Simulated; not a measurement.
An input:

Input:
```yaml
crystal:
  lattice:
    - [0.0, 2.0524074838, 2.0524074838]
    - [2.0524074838, 0.0, 2.0524074838]
    - [2.0524074838, 2.0524074838, 0.0]
  atoms:
    - { symbol: Ag, position: [0.0, 0.0, 0.0] }
kpoints:
  mp_grid: { grid: [17, 17, 17] }
hamiltonian:
  xc: r2scan
  pseudopotentials: { kind: paw }
scf:
  occupations: { method: gaussian, width: 0.1 }
relax:
  f_tol: 0.01
  max_steps: 60
  cell: { stress_tol: 0.015 }
output: { eigenvalues: true }
```

How many symmetry operations and irreducible k-points will the run report?

48 operations, 165 of 4913 k-points.

With a cutoff of 500 eV, how many plane waves at Γ?

459.

It took around 18 core-seconds (rough) on shared server cores.

Space group Fm-3m (fcc (Cu type)). The cell was relaxed with r²SCAN under the symmetry of its start. The run is not spin-polarised.

Potentials: the later of the program's two PAW sets.

The program is a plane-wave DFT code.
